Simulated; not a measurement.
Question: BiOF in space group P4/nmm (No. 129; Bi on 2c, O on 2a, F on 2c) is relaxed with DFT-PBE with PAW potentials. What lattice parameters of the conventional cell result?

Answer: a = 3.801 Å, c = 6.241 Å.

Question: Give the free coordinates with the occupied sites.

Answer: In one choice of origin and axes:

```csv
atom,site,symmetry,x,y,z
Bi,2c,4mm,0.5000,0.0000,0.2081
O,2a,-4m2,0.0000,0.0000,0.0000
F,2c,4mm,0.0000,0.5000,0.3544
```

Question: Is it a metal or does it have a gap at this level?

Answer: A gap of 3.15 eV, direct.

The first step of the workflow began from a Materials Project structure, measured or hypothetical; the Crystallography Open Database files this formula in space group No. 129, but the cells were not matched. Its standing as an ambient phase is unchecked. The PBE relaxation kept the symmetry of its start; whether a distortion lowers the energy is not shown. A crystal of weakly bound units computed without a dispersion correction: the cell and the soft elastic constants depend strongly on that. Spin–orbit coupling is left out wherever it is not named.

Potentials: the later of the program's two PAW sets.
